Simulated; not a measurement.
Phonons of SnS (rock salt) at Γ, L = (0.5, 0.0, 0.0), X = (0.5, 0.5, 0.0).

SnS (rock salt)

```
SnS
1.0
    0.00000     2.92437     2.92437
    2.92437     0.00000     2.92437
    2.92437     2.92437     0.00000
Sn S
1 1
Direct
  0.50000   0.50000   0.50000
  0.00000   0.00000   0.00000
```

Method: PBE (plane waves to 420 eV, PAW, scalar-relativistic). DFPT wavenumbers on a 10×10×10 k mesh, in cm⁻¹ and rounded to 5; i marks imaginary ones, q is in fractions of the reciprocal vectors of the cell shown, and the three acoustic modes at Γ are left out. The program warned that its band solver left a few bands short of their tolerance. The smallest gap found between the bands of SnS at this level is 0.03 eV, less than the smearing of 0.05 eV. The modes at Γ are without the LO–TO term, so the three optical ones come out equal. SnS was relaxed with its symmetry unable to fall. The relaxation of SnS began in P3_121 and ended in this group. This is one of several known forms of SnS; the measured ambient cells at hand have space group No. 62.

| q | wavenumbers (cm⁻¹) |
|---|---|
| Γ | 50i (×3) |
| L = (0.5, 0.0, 0.0) | 65 (×2), 140, 185 (×2), 215 |
| X = (0.5, 0.5, 0.0) | 65i, 40i (×2), 70 (×2), 100 |

The structure is unstable at this level: the lowest mode is 65i cm⁻¹ at X = (0.5, 0.5, 0.0).

Highest mode: 215 cm⁻¹ at L = (0.5, 0.0, 0.0).
